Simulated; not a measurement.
Input:

Li$_{4}$MgNb$_{6}$O$_{18}$:
```yaml
crystal:
  lattice:
    - [5.16597, 0.00000, 0.00000]
    - [-2.58299, 4.47386, 0.00000]
    - [0.00000, 0.00000, 13.88434]
  atoms:
    - { symbol: Li, position: [0.66667, 0.33333, 0.55726] }
    - { symbol: Li, position: [0.33333, 0.66667, 0.38807] }
    - { symbol: Li, position: [0.33333, 0.66667, 0.88247] }
    - { symbol: Li, position: [0.00000, 0.00000, 0.72213] }
    - { symbol: Mg, position: [0.00000, 0.00000, 0.21252] }
    - { symbol: Nb, position: [0.33333, 0.66667, 0.16419] }
    - { symbol: Nb, position: [0.66667, 0.33333, 0.33814] }
    - { symbol: Nb, position: [0.00000, 0.00000, 0.50361] }
    - { symbol: Nb, position: [0.33333, 0.66667, 0.66876] }
    - { symbol: Nb, position: [0.66667, 0.33333, 0.83615] }
    - { symbol: Nb, position: [0.00000, 0.00000, 0.99391] }
    - { symbol: O, position: [0.05896, 0.74418, 0.10626] }
    - { symbol: O, position: [0.68522, 0.94104, 0.10626] }
    - { symbol: O, position: [0.00728, 0.36816, 0.27272] }
    - { symbol: O, position: [0.25582, 0.31478, 0.10626] }
    - { symbol: O, position: [0.36088, 0.99272, 0.27272] }
    - { symbol: O, position: [0.63184, 0.63912, 0.27272] }
    - { symbol: O, position: [0.70498, 0.04756, 0.43687] }
    - { symbol: O, position: [0.34258, 0.29502, 0.43687] }
    - { symbol: O, position: [0.67599, 0.71390, 0.60242] }
    - { symbol: O, position: [0.95244, 0.65742, 0.43687] }
    - { symbol: O, position: [0.03791, 0.32401, 0.60242] }
    - { symbol: O, position: [0.28610, 0.96209, 0.60242] }
    - { symbol: O, position: [0.37441, 0.38183, 0.76769] }
    - { symbol: O, position: [0.00742, 0.62559, 0.76769] }
    - { symbol: O, position: [0.33404, 0.03465, 0.93042] }
    - { symbol: O, position: [0.61817, 0.99258, 0.76769] }
    - { symbol: O, position: [0.70061, 0.66596, 0.93042] }
    - { symbol: O, position: [0.96535, 0.29939, 0.93042] }
```

This is the r²SCAN-relaxed structure.

### Question
All from the unnamed program at the r²SCAN level (PAW), unless another level is named. Estimate the electronic dielectric constant ε∞ (DFPT).

### Answer
5.03 (xx = yy), 4.79 (zz).

### Question
Give the Born charges (a third of the trace).

### Answer
Li +1.11 to +1.13, Mg +2.27, Nb +6.42 to +7.39, O -2.81 to -2.64 e.

### Question
What about the Bader charges?

### Answer
Li +0.91, Mg +1.76, Nb +2.83 to +2.90, O -1.32 to -1.22 e.

Space group P3. The start of the workflow was typed in or built on a structure type; neither database checked (COD, Materials Project) lists it. Whether it is the stable phase at ambient conditions was not checked. The cell was relaxed with r²SCAN under the symmetry of its start; its stability against distortions is not shown here. No spin polarisation was allowed. Spin–orbit coupling is left out wherever it is not named.

Potentials: the later of the program's two PAW sets.
